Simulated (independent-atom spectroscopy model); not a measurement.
**Microprobe k-ratios of Rb₂CdI₄**

Material: Rb₂CdI₄, density 3.944 g/cm³ (from a DFT-relaxed cell). k-ratios are calculated against notional pure-element standards by Monte Carlo with 8000 tracks; absorption is included, secondary fluorescence is not, and H to Be give no line.

Beam 20 keV at normal incidence, take-off angle 40°.

| line | mass share (%) | k-ratio | k / mass fraction | escaping fraction | mean depth (nm) |
| --- | --- | --- | --- | --- | --- |
| Rb Lα | 21.6 | 0.137 | 0.63 | 0.42 | 730 |
| Cd Lα | 14.2 | 0.129 | 0.91 | 0.74 | 680 |
| I Lα | 64.2 | 0.585 | 0.91 | 0.81 | 660 |

Run: 0.96 s of CPU time on 1 thread of Intel(R) Xeon(R) Processor @ 2.60GHz (shared host), peak memory 0.87 GiB. The time includes the standards where they had not yet been cached.
